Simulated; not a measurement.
SrScO2F:
```cif
data_FO2ScSr
_chemical_formula_sum 'Sr1 Sc1 O2 F1'
_space_group_name_H-M_alt 'P4/mmm'
_space_group_IT_number 123
_space_group_name_Hall '-P 4 2'
_cell_length_a 4.09252
_cell_length_b 4.09252
_cell_length_c 4.02626
_cell_angle_alpha 90.000
_cell_angle_beta 90.000
_cell_angle_gamma 90.000
loop_
_atom_site_label
_atom_site_type_symbol
_atom_site_symmetry_multiplicity
_atom_site_Wyckoff_symbol
_atom_site_fract_x
_atom_site_fract_y
_atom_site_fract_z
_atom_site_occupancy
Sr1 Sr 1 d 0.50000 0.50000 0.50000 1
Sc1 Sc 1 a 0.00000 0.00000 0.00000 1
O1 O 2 f 0.00000 0.50000 0.00000 1
F1 F 1 b 0.00000 0.00000 0.50000 1
```

Relaxed at zero pressure with PBEsol (plane waves, PAW).

Question: The volume is lowered by 6 % and shape and atoms relax at that volume. What pressure results, and how do the axes share the change?

Answer: 9.2 GPa; a -2.0 %, b -2.0 %, c -2.2 %; the energy rises by 22 meV/atom.

Question: Give the new structure.

Answer: 
Space group P4/mmm (No. 123); a = b = 4.0117 Å, c = 3.9388 Å, α = β = γ = 90.00°

```json
[
 {"atom": "Sr", "site": "1d", "symmetry": "4/mmm", "x": "0.5000", "y": "0.5000", "z": "0.5000"},
 {"atom": "Sc", "site": "1a", "symmetry": "4/mmm", "x": "0.0000", "y": "0.0000", "z": "0.0000"},
 {"atom": "O", "site": "2f", "symmetry": "mmm.", "x": "0.0000", "y": "0.5000", "z": "0.0000"},
 {"atom": "F", "site": "1b", "symmetry": "4/mmm", "x": "0.0000", "y": "0.0000", "z": "0.5000"}
]
```

The phase is kept; no other phase was compared at this pressure.

The start of the workflow was typed in or built on a structure type; neither database checked (COD, Materials Project) lists it. Its standing as an ambient phase is unchecked. The cell was relaxed with PBEsol under the symmetry of its start. At this level the phase is dynamically unstable (imaginary phonons). No spin polarisation was allowed. The volume moved by -17 % from the start of the relaxation.

Potentials: the earlier of the program's two PAW sets. The files were generated under PBE; for other functionals the program regenerates the frozen cores, and for LDA and PBEsol the local potential too.
